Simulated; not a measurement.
Geometry optimisation: input, command and trajectory.

```yaml
crystal:
  lattice:
    - [1.8908326945, -7.1394936022, 0.0]
    - [1.8908326945, 7.1394936022, 0.0]
    - [0.0, 0.0, 3.7103339968]
  atoms:
    - { symbol: Sc, position: [0.8995833354, 0.1004166646, 0.75] }
    - { symbol: Sc, position: [0.1004166646, 0.8995833354, 0.25] }
    - { symbol: Ge, position: [0.560021909, 0.439978091, 0.75] }
    - { symbol: Ge, position: [0.439978091, 0.560021909, 0.25] }
    - { symbol: Ge, position: [0.2502984842, 0.7497015158, 0.75] }
    - { symbol: Ge, position: [0.7497015158, 0.2502984842, 0.25] }
basis:
  ecutwfc: 420
kpoints:
  mp_grid: { grid: [10, 10, 10] }
hamiltonian:
  xc: pbesol
scf:
  occupations: { method: gaussian, width: 0.1 }
output:
  forces: true
  stress: true
  eigenvalues: true
relax:
  adjacent_minimum: "off"
  f_tol: 0.01
  max_steps: 30
  cell: { stress_tol: 0.1, fix: [volume] }
```

```bash
dft run input.yaml --threads 2 --pin off --max-ram 5120MiB --backend cpu --events-out ev --progress --plain --runs-dir out
```

Theory: DFT PBEsol, scalar-relativistic, plane waves, PAW.

The volume is held at 0.94 times that of the relaxed cell.

Of 5 frames 4 are shown, positions in Å and forces in eV/Å; the SCF threshold varies from step to step. Steps run on the plane waves of an earlier cell, with a Pulay correction in the pressure. The basis is chosen afresh for the last frame, the zero of the energies, and at times for earlier ones too; energy and pressure step there, also at an unchanged geometry.

```xyz
6
Lattice="1.8908 -7.1395 0.0000 1.8908 7.1395 0.0000 0.0000 0.0000 3.7103" Properties=species:S:1:pos:R:3:forces:R:3 pbc="T T T" step=1 free_energy_over_end_meV_per_atom=0.26 pressure_GPa=6.38
Sc    1.8908   -5.7056    2.7828    0.0000   -0.0206    0.0000
Sc    1.8908    5.7056    0.9276    0.0000    0.0206    0.0000
Ge    1.8908   -0.8571    2.7828    0.0000   -0.0708    0.0000
Ge    1.8908    0.8571    0.9276    0.0000    0.0708    0.0000
Ge    1.8908    3.5655    2.7828    0.0000    0.0037    0.0000
Ge    1.8908   -3.5655    0.9276    0.0000   -0.0037    0.0000
6
Lattice="1.8945 -7.1022 0.0000 1.8945 7.1022 0.0000 0.0000 0.0000 3.7227" Properties=species:S:1:pos:R:3:forces:R:3 pbc="T T T" step=2 free_energy_over_end_meV_per_atom=0.06 pressure_GPa=6.21
Sc    1.8945   -5.6843    2.7920    0.0000    0.0307    0.0000
Sc    1.8945    5.6843    0.9307    0.0000   -0.0307    0.0000
Ge    1.8945   -0.8602    2.7920    0.0000   -0.0490    0.0000
Ge    1.8945    0.8602    0.9307    0.0000    0.0490    0.0000
Ge    1.8945    3.5482    2.7920    0.0000    0.0004    0.0000
Ge    1.8945   -3.5482    0.9307    0.0000   -0.0004    0.0000
6
Lattice="1.8943 -7.1101 0.0000 1.8943 7.1101 0.0000 0.0000 0.0000 3.7189" Properties=species:S:1:pos:R:3:forces:R:3 pbc="T T T" step=3 free_energy_over_end_meV_per_atom=0.00 pressure_GPa=6.22
Sc    1.8943   -5.6871    2.7892    0.0000   -0.0100    0.0000
Sc    1.8943    5.6871    0.9297    0.0000    0.0100    0.0000
Ge    1.8943   -0.8639    2.7892    0.0000   -0.0026    0.0000
Ge    1.8943    0.8639    0.9297    0.0000    0.0026    0.0000
Ge    1.8943    3.5516    2.7892    0.0000    0.0010    0.0000
Ge    1.8943   -3.5516    0.9297    0.0000   -0.0010    0.0000
6
Lattice="1.8941 -7.1110 0.0000 1.8941 7.1110 0.0000 0.0000 0.0000 3.7187" Properties=species:S:1:pos:R:3:forces:R:3 pbc="T T T" step=5 free_energy_over_end_meV_per_atom=0.00 pressure_GPa=6.22
Sc    1.8941   -5.6883    2.7890    0.0000   -0.0039    0.0000
Sc    1.8941    5.6883    0.9297    0.0000    0.0039    0.0000
Ge    1.8941   -0.8641    2.7890    0.0000   -0.0019    0.0000
Ge    1.8941    0.8641    0.9297    0.0000    0.0019    0.0000
Ge    1.8941    3.5522    2.7890    0.0000    0.0005    0.0000
Ge    1.8941   -3.5522    0.9297    0.0000   -0.0005    0.0000
```

Run time: a run of the PBEsol fixed-volume relaxation behind this (6 atoms in its input) took 2.5 min of wall time on 2 threads of Arm Neoverse V2, with a peak memory of 0.88 GiB. The host was shared, and the program was a development build.
